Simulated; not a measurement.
Input file for the program:

Input:
```yaml
crystal:
  lattice:
    - [5.0642710848, 0.0, 0.0]
    - [-2.5321355424, 4.3857874111, 0.0]
    - [0.0, 0.0, 8.4663000477]
  atoms:
    - { symbol: Rb, position: [0.3333333333, 0.6666666667, 0.25] }
    - { symbol: Rb, position: [0.6666666667, 0.3333333333, 0.75] }
kpoints:
  mp_grid: { grid: [9, 9, 5] }
  band_path:
    path:
      - [[0.0, 0.0, 0.0], [0.5, 0.0, 0.0], [0.3333333333, 0.3333333333, 0.0], [0.0, 0.0, 0.0], [0.0, 0.0, 0.5], [0.5, 0.0, 0.5], [0.3333333333, 0.3333333333, 0.5], [0.0, 0.0, 0.5]]  # Γ-M-K-Γ-A-L-H-A
      - [[0.5, 0.0, 0.5], [0.5, 0.0, 0.0]]  # L-M
      - [[0.3333333333, 0.3333333333, 0.5], [0.3333333333, 0.3333333333, 0.0]]  # H-K
    npoints: 12
hamiltonian:
  xc: r2scan
  dispersion: d4
  pseudopotentials: { kind: paw }
scf:
  n_extra_bands: 8
  convergence: { dr2_threshold: 0.0000000001 }
  occupations: { method: gaussian, width: 0.1 }
checkpoint: { write: metal.run }
output:
  forces: true
  stress: true
  eigenvalues: true
  cutoff_correction: 700 eV
  dos:
    e_range: [-15.0, 12.0]
    de: 0.05
    nscf_kmesh: { grid: [14, 14, 8] }
    projected: { site_lists: { cell: [Rb] } }
```

Output (shortened):

```
Pseudopotential: Rb, paw, valence charge 9
Functional definition: r2SCAN
Crystal: 2 atoms, lattice volume = 188.043 Å³
Basis set: ecut = 500 eV, 4765 PW (Γ), exchange–correlation on 160×160×256 points (64 copies of the dense FFT grid, shifted against one another)
Bands: 17, of which v1, the nominal top of the filled ones, is band 9 counted from 1 (8 counted from 0)
Symmetry: 24 space group operations
Space group: P63/mmc (ITA 194), of the structure as read, at distance tolerance 5.7e-5 Å
k-points: 36 of 405
SCF iter   1: F=—  HF=-6556.031935 eV  |F-HF|=—  |Δ(HF+E_count)|=         —  Δρ=2.29e-3  dr2=4.49e-3  dr2_τ=1.15e-3  ethr=1.77e-3  ⟨swp⟩=8.5  Hψ=4303  notcnv=0  defer=3
preconditioner: auto → Resta (q_TF=auto, 1.845 Å⁻¹)
SCF iter   2: F=—  HF=-6556.039407 eV  |F-HF|=—  |Δ(HF+E_count)|=   7.47e-3  Δρ=1.42e-3  dr2=1.77e-3  dr2_τ=1.52e-4  ethr=2.49e-5  ⟨swp⟩=2.4  Hψ=1418  notcnv=0  defer=88
SCF iter   3: F=—  HF=-6556.042453 eV  |F-HF|=—  |Δ(HF+E_count)|=   3.05e-3  Δρ=1.70e-4  dr2=4.45e-5  dr2_τ=1.81e-5  ethr=9.81e-6  ⟨swp⟩=2.0  Hψ=911  notcnv=0  defer=88
SCF iter   4: F=—  HF=-6556.042468 eV  |F-HF|=—  |Δ(HF+E_count)|=   1.44e-5  Δρ=5.73e-5  dr2=9.57e-6  dr2_τ=7.12e-7  ethr=2.47e-7  ⟨swp⟩=2.2  Hψ=769  notcnv=0  defer=88
SCF iter   5: F=—  HF=-6556.042472 eV  |F-HF|=—  |Δ(HF+E_count)|=   4.55e-6  Δρ=1.31e-5  dr2=1.39e-7  dr2_τ=9.26e-8  ethr=5.32e-8  ⟨swp⟩=2.0  Hψ=766  notcnv=0  defer=88
SCF iter   6: F=—  HF=-6556.042570 eV  |F-HF|=—  |Δ(HF+E_count)|=   9.74e-5  Δρ=1.41e-6  dr2=8.62e-9  dr2_τ=2.56e-10  ethr=7.73e-10  ⟨swp⟩=2.0  Hψ=784  notcnv=0  defer=88
SCF iter   7: F=—  HF=-6556.042570 eV  |F-HF|=—  |Δ(HF+E_count)|=   3.81e-9  Δρ=1.08e-6  dr2=9.87e-10  dr2_τ=5.77e-10  ethr=4.79e-11  ⟨swp⟩=2.0  Hψ=833  notcnv=0  defer=88
SCF iter   8: F=-6556.042570 eV  HF=-6556.042570 eV  |F-HF|=3.91e-11  |Δ(HF+E_count)|=  2.39e-10  Δρ=2.26e-7  dr2=8.74e-11  dr2_τ=1.91e-11  ethr=1.00e-12  ⟨swp⟩=9.5  Hψ=3535  notcnv=0
SCF 1 converged in 8 iterations: F = -6556.042570 eV  dr2 = 8.74e-11
NSCF: frozen V_eff on 111 k-points
NSCF: frozen V_eff on 120 k-points
SCF converged after 8 iterations
Free energy (F): -6556.042570 eV
Harris-Foulkes:  -6556.042570 eV  (|F-HF|=3.91e-11)
Internal energy: -6556.038158 eV  (E = F + TS)
E sigma→0 (E₀):  -6556.040364 eV
Entropy (-TS):   -0.004411 eV (-2.206 meV/atom)
Estimated correction to a cutoff of 700 eV: -0.003903 eV
Fermi energy:    1.888140 eV
--- Per-component energies (eV) ---
  E_band       = -252.085150
  E_kinetic    = 382.549082
  E_local      = -1429.932594  (includes V_loc(G=0)·N_el)
  E_nonlocal   = 345.004703
  E_hartree    = 403.114114
  E_xc         = -246.022559
  E_vxc        = -297.479435  (∫ρ·V_xc dr)
  E_paw        = -5269.640061  (= ΣΔE_a)
  E_vpaw       = -75.037721  (= ΣTr[D̂ρ^β])
  E_aug_tail   = -0.000001  (compensation charges beyond the density's cutoff)
  E_vtau       = 16.582489  (kinetic-family band-sum trace: ∫τ·v_τ [+ j·A + Jᵃ·Aᵃ] dr)
  E_ewald      = -740.775549
  E_disp       = -0.041438  (pairwise vdW)
  E_core_change = -0.293855  (= ΣΔE_core)
  E_smearing   = -0.004411  (= −TS)
  E_closure    = 0.000000  (closes the sum)
  Σ components = -6556.042570   (vs F -6556.042570, Δ=0.00e0)
  [band-id]    e_kinetic+e_local+e_nonlocal+2·e_hartree+e_vxc+e_vpaw+e_augmentation_tail+e_vtau = -252.085248   (vs E_band -252.085150, Δ=-9.84e-5)
--- Forces (eV/Å), atoms counted from 1 ---
  atom   1  Rb     0.00000000     0.00000000     0.00000000
  atom   2  Rb     0.00000000     0.00000000     0.00000000
  max |Σ_I F_I| component: 5.78e-19 eV/Å
--- Stress (GPa, compression-positive) ---
       -0.000311       0.000000       0.000000
        0.000000      -0.000311       0.000000
        0.000000       0.000000       0.000988
  P = ⅓ Tr σ = 0.0001 GPa (0.001 kbar)
--- Band table (eV; the first three rows and the last of 36) ---
  k-point 0: bands = ["-28.2571", "-28.2539", "-11.8171", "-11.7454", "-11.7454", "-11.7351", "-11.7351", "-11.7348", "-0.1936", "2.0634", "2.3462", "5.6744", "5.7390", "5.7390", "6.1531", "6.1531", "6.7301"]
  k-point 1: bands = ["-28.2568", "-28.2542", "-11.8094", "-11.7444", "-11.7444", "-11.7428", "-11.7361", "-11.7361", "-0.0821", "1.4219", "3.0380", "5.3743", "5.7245", "5.7245", "6.0465", "6.0465", "6.9005"]
  k-point 2: bands = ["-28.2560", "-28.2550", "-11.7891", "-11.7636", "-11.7418", "-11.7418", "-11.7387", "-11.7387", "0.2440", "0.7592", "3.8648", "4.6779", "5.7459", "5.7459", "5.8628", "5.8628", "7.3120"]
  k-point 35: bands = ["-28.2525", "-28.2525", "-11.8024", "-11.8024", "-11.7933", "-11.7861", "-11.7521", "-11.7521", "2.8213", "3.0359", "3.0359", "3.0829", "3.5163", "3.5163", "5.5957", "6.3202", "6.7504"]
```

Cost: roughly 40 core-seconds on shared cores.

Space group P6_3/mmc (hcp (Mg type)). The first step of the workflow began from a Materials Project structure, measured or hypothetical; the Crystallography Open Database copy checked does not list it. It is not the phase usual at ambient conditions (space group No. 229). The cell was relaxed with r²SCAN+D4 under the symmetry of its start; its stability against distortions is not shown here. The pairwise dispersion correction was not fitted to metals. Spin–orbit coupling is left out wherever it is not named.

Potentials: the later of the program's two PAW sets.

The program is a plane-wave DFT code.
